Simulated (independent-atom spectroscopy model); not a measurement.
Ion backscattering of DyB₄

Material: DyB₄, density 6.77 g/cm³ (from a DFT-relaxed cell). Simulated ion backscattering from a thin film (Rutherford cross sections with L'Ecuyer screening, mean atomic weights, no energy loss or resonances); ideal resolution, and atoms about as light as the ion give no peak.

Input settings:

```yaml
task: "rbs"
elements: ["Dy", "B"]
counts: [1, 4]
density: 6.77   # g/cm^3
ion: "H"
ion_energy: 0.3   # MeV
scattering_angle: 120   # deg
```

Conditions: 0.3 MeV ¹H ions, scattering angle 120°.

| energy (keV) | assignment | relative intensity | kinematic factor | cross section (b/sr) |
| --- | --- | --- | --- | --- |
| 226.6 | B | 2.4 | 0.7554 | 0.633 |
| 294.5 | Dy | 100.0 | 0.9816 | 107 |

Q: How do the shares of the listed intensity compare with the atomic fractions?

A: Dy: 97.7 % of the intensity, 20.0 % of the atoms; B: 2.3 % of the intensity, 80.0 % of the atoms. The Rutherford cross section grows roughly as Z².
